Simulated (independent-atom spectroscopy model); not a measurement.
Angle-resolved photoemission from 0.52 nm La on SrTiO₃

Calculated: angle-resolved photoelectron peak ratio of a uniform film on a substrate, with effective attenuation lengths from TPP-2M inelastic mean free paths (nominal band gaps) corrected for elastic scattering by the single-scattering albedo, Dirac-Hartree-Slater cross sections, magic-angle geometry in the dipole approximation. Angles are from the surface normal. Film La (5.41 g/cm³) on SrTiO₃ (5.12 g/cm³), photon energy 1486.7 eV, peaks La 3d5/2 (film) and O 1s (substrate).

Attenuation lengths: 1.24 nm for the film peak in the film, 1.68 nm for the substrate peak in the film and 1.58 nm in the substrate.

The ratio is R = R∞·[1 − exp(−d/(L_f cos θ))]/exp(−d/(L_s cos θ)), with L_f and L_s the first two lengths and R∞ = 3.440 the ratio of the bulk signals, which holds the third.

```tsv
emission angle (°)	film/substrate ratio
0	1.60
10	1.63
20	1.72
30	1.89
40	2.17
45	2.38
50	2.66
55	3.06
```
